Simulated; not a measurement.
ScPd3N (anti-perovskite), relaxed and computed with several functionals (plane waves, PAW).

```
functional       a (Å)  ΔH_f (eV/atom)  B₀ by P(V) fit (GPa)
----------  ----------  --------------  --------------------
r²SCAN           4.177           -0.26                   173
PBEsol           4.144           -0.28                   182
PBE         (withheld)      (withheld)            (withheld)
```

Problem. Some entries are withheld; supply them.

Solution. 
- PBE, a (Å): 4.203
- PBE, ΔH_f (eV/atom): -0.20
- PBE, B₀ by P(V) fit (GPa): 159

Typed or built starts, not in the databases checked: ScPd3N, anti-perovskite. All cells were relaxed under the symmetry of their starts (and spin orders); stability against distortions was not tested throughout. Rows with no word on spin ran without spin polarisation. Scalar-relativistic: spin–orbit coupling is off unless named, which matters more the heavier the elements.

Potentials: the later of the program's two PAW sets.

The program is a plane-wave DFT code.

Formation energies count from the lowest solids of the elements computed at the same level, not from gases.
